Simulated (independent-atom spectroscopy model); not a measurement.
Model calculation of the angle-resolved photoelectron peak ratio of a uniform film on a substrate, with effective attenuation lengths from TPP-2M inelastic mean free paths (nominal band gaps) corrected for elastic scattering by the single-scattering albedo, Dirac-Hartree-Slater cross sections, magic-angle geometry in the dipole approximation. Angles are from the surface normal. Film Ni (8.55 g/cm³) on SrTiO₃ (5.12 g/cm³), photon energy 9251.7 eV, peaks Ni 1s (film) and Ti 1s (substrate).

Attenuation lengths: 1.14 nm for the film peak in the film, 4.45 nm for the substrate peak in the film and 5.83 nm in the substrate.

Problem. The model is R = R∞·[1 − exp(−d/(L_f cos θ))]/exp(−d/(L_s cos θ)), with L_f and L_s the lengths of the film and substrate peaks in the film, and R∞ = 2.282 the ratio of the two bulk signals. How thick is the film?

| emission angle (°) | film/substrate ratio |
| --- | --- |
| 0 | 6.62 |
| 10 | 6.74 |
| 20 | 7.12 |
| 30 | 7.88 |
| 40 | 9.31 |
| 45 | 10.5 |
| 50 | 12.2 |
| 55 | 15.0 |

Solution. d = 4.8 nm. At normal emission 1 − exp(−d/L_f) = 0.985 and exp(−d/L_s) = 0.340, which gives R ≈ 6.62.
